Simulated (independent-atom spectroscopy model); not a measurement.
Simulated: specular X-ray reflectivity by Parratt recursion with Névot-Croce roughness and Henke factors; no beam divergence or background; θ is the grazing angle of incidence, not 2θ. Photon energy 17479.3 eV (λ = 0.7093 Å).

Q: A film of Ga₂O₃ lies on SiO₂ (density 2.2 g/cm³, roughness 0.14 nm). What thickness, density and surface roughness give this curve?

(θ (°), log₁₀ R): (0.070, -0.02), (0.090, -0.03), (0.110, -0.04), (0.130, -0.07), (0.150, -0.21), (0.170, -1.46), (0.190, -1.04), (0.210, -1.40), (0.230, -2.60), (0.250, -1.80), (0.270, -1.87), (0.290, -2.67), (0.310, -2.88), (0.330, -2.34), (0.350, -2.52), (0.370, -3.49), (0.390, -3.35), (0.410, -2.84), (0.430, -2.99), (0.450, -3.93), (0.470, -3.92), (0.490, -3.29), (0.510, -3.38), (0.530, -4.11), (0.550, -4.52), (0.570, -3.72), (0.590, -3.71), (0.610, -4.22), (0.630, -4.93), (0.650, -4.14), (0.670, -4.02), (0.690, -4.35), (0.710, -4.97), (0.730, -4.52), (0.750, -4.32), (0.770, -4.51), (0.790, -4.94), (0.810, -4.82), (0.830, -4.60), (0.850, -4.68), (0.870, -4.97), (0.890, -5.03), (0.910, -4.86), (0.930, -4.87), (0.950, -5.05), (0.970, -5.17), (0.990, -5.09), (1.010, -5.06), (1.030, -5.16), (1.050, -5.28)

A: The curve was made with thickness 23.4 nm, density 5.36 g/cm³ and roughness 0.8 nm. In a fit the fringe spacing fixes the thickness, the fringe contrast, and the critical angle where the film's is the higher one, the density, and the decay at high angle the roughness. Three successive clear minima on this grid, from 0.79° to 0.97°, give λ/(2Δsin θ) ≈ 23 nm without a refraction correction.
